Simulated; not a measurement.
KNbO₃ (cubic perovskite)

```yaml
crystal:
  lattice:
    - [4.02639, 0.00000, 0.00000]
    - [0.00000, 4.02639, 0.00000]
    - [0.00000, 0.00000, 4.02639]
  atoms:
    - { symbol: K, position: [0.00000, 0.00000, 0.00000] }
    - { symbol: Nb, position: [0.50000, 0.50000, 0.50000] }
    - { symbol: O, position: [0.00000, 0.50000, 0.50000] }
    - { symbol: O, position: [0.50000, 0.50000, 0.00000] }
    - { symbol: O, position: [0.50000, 0.00000, 0.50000] }
```

This relaxed cell (volume V₀) is scaled evenly in all directions, its shape held. Symmetry pins the atoms to their sites.

All values below come from PBE (plane waves to 420 eV, PAW, scalar-relativistic). k mesh 9×9×9 (Γ-centred), Fermi-Dirac smearing 0.05 eV. E stands for the smeared free energy. KNbO3 is run without spin polarisation. KNbO3 was relaxed with its symmetry unable to fall. This is a high-temperature form of KNbO3. The zero of ΔE is the relaxed starting cell.

```json
[
 {"V (Å³/atom)": "12.272", "ΔE (meV/atom)": "28.9"},
 {"V (Å³/atom)": "12.428", "ΔE (meV/atom)": "18.1"},
 {"V (Å³/atom)": "12.585", "ΔE (meV/atom)": "9.9"},
 {"V (Å³/atom)": "12.742", "ΔE (meV/atom)": "4.4"},
 {"V (Å³/atom)": "12.898", "ΔE (meV/atom)": "1.1"},
 {"V (Å³/atom)": "13.055", "ΔE (meV/atom)": "0.0"},
 {"V (Å³/atom)": "13.212", "ΔE (meV/atom)": "1.0"},
 {"V (Å³/atom)": "13.368", "ΔE (meV/atom)": "3.9"},
 {"V (Å³/atom)": "13.525", "ΔE (meV/atom)": "8.7"},
 {"V (Å³/atom)": "13.682", "ΔE (meV/atom)": "15.1"},
 {"V (Å³/atom)": "13.838", "ΔE (meV/atom)": "23.1"}
]
```

### Question
What is the fitted pressure derivative B₀′?

### Answer
4.5.

### Question
What bulk modulus B₀ follows from a third-order Birch-Murnaghan fit?

### Answer
176 GPa. Check by three points about V = 13.055 Å³/atom, step 0.157: d²E/dV² ≈ (1.1 − 2·0.0 + 1.0) meV / 0.157² = 0.0856 eV/Å⁶, and V·d²E/dV² × 160.2 = 179 GPa.

(Under strain, the slope of the energy per volume gives the stress and its curvature an elastic modulus.)
